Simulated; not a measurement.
InCl:
```cif
data_Cl2In2
_chemical_formula_sum 'In2 Cl2'
_space_group_name_H-M_alt 'P 1'
_space_group_IT_number 1
_cell_length_a 6.62028
_cell_length_b 6.62028
_cell_length_c 4.54816
_cell_angle_alpha 90.000
_cell_angle_beta 90.000
_cell_angle_gamma 142.640
loop_
_space_group_symop_operation_xyz
  'x, y, z'
loop_
_atom_site_label
_atom_site_type_symbol
_atom_site_fract_x
_atom_site_fract_y
_atom_site_fract_z
_atom_site_occupancy
In1 In 0.38566 0.61434 0.75000 1
In2 In 0.61434 0.38566 0.25000 1
Cl1 Cl 0.83772 0.16228 0.25000 1
Cl2 Cl 0.16228 0.83772 0.75000 1
```

This is the r²SCAN+D4-relaxed structure.

Problem. All from the unnamed program at the r²SCAN+D4 level (PAW), unless another level is named. Estimate the hole effective mass.

Solution. 0.27, 0.38, 1.7 mₑ (principal values).

Problem. And the band gap?

Solution. 1.55 eV (indirect).

Problem. What about the gap with spin–orbit coupling?

Solution. 1.54 eV.

Problem. And the smallest direct gap on the standard path?

Solution. 1.63 eV.

Problem. What about the weight of the conduction-edge state by species (Voronoi cells)?

Solution. In 66 %, Cl 34 %.

Space group Cmcm. The workflow started from a Materials Project entry (that database holds measured and hypothetical structures alike); the Crystallography Open Database copy checked does not list it. COD files the formula under space group No. 198, so this cell is another polymorph or a model. Whether it is the stable phase at ambient conditions was not checked. The cell was relaxed with r²SCAN+D4 under the symmetry of its start; its stability against distortions is not shown here. Scalar-relativistic: spin–orbit coupling is off unless named, which matters more the heavier the elements.

Potentials: the later of the program's two PAW sets.
